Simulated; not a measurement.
Input:

Input:
```yaml
crystal:
  lattice:
    - [4.0573107936, 0.0, 0.0]
    - [0.0, 4.0573107936, 0.0]
    - [0.0, 0.0, 5.2377946461]
  atoms:
    - { symbol: N, position: [0.0952444938, 0.0952444938, 0.0] }
    - { symbol: N, position: [0.5952444938, 0.4047555062, 0.5] }
    - { symbol: N, position: [0.4047555062, 0.5952444938, 0.5] }
    - { symbol: N, position: [0.9047555062, 0.9047555062, 0.0] }
kpoints:
  mp_grid: { grid: [7, 7, 5] }
  band_path:
    path:
      - [[0.0, 0.0, 0.0], [0.0, 0.5, 0.0], [0.5, 0.5, 0.0], [0.0, 0.0, 0.0], [0.0, 0.0, 0.5], [0.0, 0.5, 0.5], [0.5, 0.5, 0.5], [0.0, 0.0, 0.5]]  # Γ-X-M-Γ-Z-R-A-Z
      - [[0.0, 0.5, 0.0], [0.0, 0.5, 0.5]]  # X-R
      - [[0.5, 0.5, 0.0], [0.5, 0.5, 0.5]]  # M-A
      - [VBM, CBM]
    npoints: 12
hamiltonian:
  xc: r2scan
  dispersion: d4
  pseudopotentials: { kind: paw }
scf:
  n_extra_bands: 8
  convergence: { dr2_threshold: 0.0000000001 }
  occupations: { method: fixed }
checkpoint: { write: static.run }
output:
  forces: true
  stress: true
  eigenvalues: true
  cutoff_correction: 700 eV
  dos:
    e_range: [-15.0, 12.0]
    de: 0.05
    nscf_kmesh: { grid: [10, 10, 8] }
    projected: { site_lists: { cell: [N] } }
```

Output (shortened):

```
Pseudopotential: N, paw, valence charge 5
Functional definition: r2SCAN
Crystal: 4 atoms, lattice volume = 86.223 Å³
Basis set: ecut = 500 eV, 2203 PW (Γ), exchange–correlation on 120×120×160 points (64 copies of the dense FFT grid, shifted against one another)
Bands: 18, of which v1, the nominal top of the filled ones, is band 10 counted from 1 (9 counted from 0)
Symmetry: 16 space group operations
Space group: P42/mnm (ITA 136), of the structure as read, at distance tolerance 4.4e-5 Å
k-points: 30 of 245
SCF iter   1: F=—  HF=-1539.364122 eV  |F-HF|=—  |Δ(HF+E_count)|=         —  Δρ=7.97e-3  dr2=2.88e-2  dr2_τ=8.99e-1  ethr=1.77e-3  ⟨swp⟩=4.0  Hψ=2349  notcnv=0  defer=121
preconditioner: auto → none
SCF iter   2: F=—  HF=-1539.403793 eV  |F-HF|=—  |Δ(HF+E_count)|=   3.97e-2  Δρ=3.39e-3  dr2=3.51e-3  dr2_τ=7.29e-4  ethr=1.44e-4  ⟨swp⟩=2.0  Hψ=1093  notcnv=0  defer=168
SCF iter   3: F=—  HF=-1539.405550 eV  |F-HF|=—  |Δ(HF+E_count)|=   1.76e-3  Δρ=7.18e-4  dr2=1.55e-4  dr2_τ=3.75e-5  ethr=1.76e-5  ⟨swp⟩=2.0  Hψ=729  notcnv=0  defer=177
SCF iter   4: F=—  HF=-1539.405612 eV  |F-HF|=—  |Δ(HF+E_count)|=   6.25e-5  Δρ=1.24e-4  dr2=4.83e-6  dr2_τ=1.68e-6  ethr=7.76e-7  ⟨swp⟩=2.0  Hψ=720  notcnv=0  defer=178
SCF iter   5: F=—  HF=-1539.405617 eV  |F-HF|=—  |Δ(HF+E_count)|=   4.46e-6  Δρ=1.17e-5  dr2=2.96e-8  dr2_τ=4.27e-9  ethr=2.42e-8  ⟨swp⟩=2.0  Hψ=666  notcnv=0  defer=119
SCF iter   6: F=—  HF=-1539.405616 eV  |F-HF|=—  |Δ(HF+E_count)|=   6.06e-7  Δρ=1.12e-6  dr2=4.25e-10  dr2_τ=1.80e-10  ethr=1.48e-10  ⟨swp⟩=2.0  Hψ=728  notcnv=0  defer=114
SCF iter   7: F=-1539.405616 eV  HF=-1539.405616 eV  |F-HF|=1.34e-11  |Δ(HF+E_count)|=  4.18e-11  Δρ=2.74e-7  dr2=2.76e-11  dr2_τ=4.63e-12  ethr=1.00e-12  ⟨swp⟩=12.2  Hψ=3111  notcnv=0
SCF 1 converged in 7 iterations: F = -1539.405616 eV  dr2 = 2.76e-11
NSCF: frozen V_eff on 40 k-points
NSCF: frozen V_eff on 40 k-points
NSCF: frozen V_eff on 40 k-points
NSCF: frozen V_eff on 40 k-points
NSCF: frozen V_eff on 3 k-points
NSCF: frozen V_eff on 11 k-points
NSCF: frozen V_eff on 10 k-points
NSCF: frozen V_eff on 10 k-points
NSCF: frozen V_eff on 5 k-points
NSCF: frozen V_eff on 124 k-points
NSCF: frozen V_eff on 105 k-points
SCF converged after 7 iterations
Free energy (F): -1539.405616 eV
Harris-Foulkes:  -1539.405616 eV  (|F-HF|=1.34e-11)
Internal energy: -1539.405616 eV  (E = F + TS)
E sigma→0 (E₀):  -1539.405616 eV
Estimated correction to a cutoff of 700 eV: -0.014294 eV
Fermi energy:    -5.909549 eV
--- Per-component energies (eV) ---
  E_band       = -223.574493
  E_kinetic    = 502.946409
  E_local      = -1468.204072  (includes V_loc(G=0)·N_el)
  E_nonlocal   = 190.436591
  E_hartree    = 467.163431
  E_xc         = -227.431885
  E_vxc        = -326.849641  (∫ρ·V_xc dr)
  E_paw        = -515.960774  (= ΣΔE_a)
  E_vpaw       = -79.003076  (= ΣTr[D̂ρ^β])
  E_aug_tail   = 0.000071  (compensation charges beyond the density's cutoff)
  E_vtau       = 22.772249  (kinetic-family band-sum trace: ∫τ·v_τ [+ j·A + Jᵃ·Aᵃ] dr)
  E_ewald      = -488.135986
  E_disp       = -0.101143  (pairwise vdW)
  E_core_change = -0.118258  (= ΣΔE_core)
  E_smearing   =  0.000000  (= −TS)
  E_closure    = 0.000000  (closes the sum)
  Σ components = -1539.405616   (vs F -1539.405616, Δ=0.00e0)
  [band-id]    e_kinetic+e_local+e_nonlocal+2·e_hartree+e_vxc+e_vpaw+e_augmentation_tail+e_vtau = -223.574607   (vs E_band -223.574493, Δ=-1.14e-4)
--- Forces (eV/Å), atoms counted from 1 ---
  atom   1  N      0.00117243     0.00117243     0.00000000
  atom   2  N      0.00117243    -0.00117243     0.00000000
  atom   3  N     -0.00117243     0.00117243     0.00000000
  atom   4  N     -0.00117243    -0.00117243     0.00000000
  max |Σ_I F_I| component: 5.55e-17 eV/Å
--- Stress (GPa, compression-positive) ---
        0.005488       0.000000       0.000000
        0.000000       0.005488       0.000000
        0.000000       0.000000      -0.001412
  P = ⅓ Tr σ = 0.0032 GPa (0.032 kbar)
--- Band table (eV; the first three rows and the last of 30) ---
  k-point 0: bands = ["-25.1762", "-25.1028", "-9.4956", "-9.4956", "-7.8353", "-7.2286", "-7.2286", "-7.1162", "-6.9139", "-6.0800", "1.7812", "2.7842", "3.1469", "3.1469", "6.3785", "8.4813", "9.6816", "13.4581"]
  k-point 1: bands = ["-25.1691", "-25.1099", "-9.4921", "-9.4921", "-7.8154", "-7.3425", "-7.2338", "-7.2338", "-6.6758", "-6.1102", "1.8670", "2.6767", "3.1416", "3.1416", "6.5409", "8.2452", "10.0136", "13.5444"]
  k-point 2: bands = ["-25.1507", "-25.1281", "-9.4864", "-9.4864", "-7.7403", "-7.5839", "-7.2423", "-7.2423", "-6.4048", "-6.2129", "2.1004", "2.4086", "3.1332", "3.1332", "6.9963", "7.6397", "11.1263", "12.9826"]
  k-point 29: bands = ["-25.1148", "-25.1136", "-9.8760", "-9.8669", "-7.6801", "-7.6258", "-7.4248", "-7.3911", "-5.9201", "-5.9095", "2.6984", "2.7036", "3.6577", "3.6894", "7.8550", "8.1371", "10.1414", "10.2227"]
```

Cost: about 40 core-seconds (a rough figure) on shared cores.

Space group P4_2/mnm. The start of the workflow was typed in or built on a structure type; the Crystallography Open Database copy checked does not list it. It is not the usual solid phase (space group No. 205). The r²SCAN+D4 relaxation kept the symmetry of its start; whether a distortion lowers the energy is not shown. The substance is a gas or liquid at ambient conditions.

Potentials: the later of the program's two PAW sets.

The program is a plane-wave DFT code.
